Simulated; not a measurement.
Ti3C2O2:
```xyz
7
Lattice="3.0233 0.0000 0.0000 -1.5117 2.6183 0.0000 0.0000 0.0000 40.0000" Properties=species:S:1:pos:R:3 pbc="T T F"
O      0.0000     0.0000    16.5437
Ti     0.0000     1.7455    17.4353
C      1.5117     0.8728    18.7475
Ti     0.0000     0.0000    20.0000
C      0.0000     1.7455    21.2525
Ti     1.5117     0.8728    22.5647
O      0.0000     0.0000    23.4563
```
The layer is periodic in x and y and isolated along z.

Relaxed with r²SCAN+D4.

Q: All from DFT-r²SCAN+D4 with PAW potentials, unless another level is named. Give the electronic character.

A: metallic.

Q: Predict the work function.

A: 5.87 eV.

Space group P-3m1 (M3X2T2 MXene-type). The layer was typed in or built on a layer type; whether it exists free-standing was not checked. The r²SCAN+D4 relaxation kept the symmetry of its start; whether a distortion lowers the energy is not shown. No spin polarisation was allowed. Without spin polarisation and U, an open-shell compound can come out a false metal.

Potentials: the later of the program's two PAW sets.
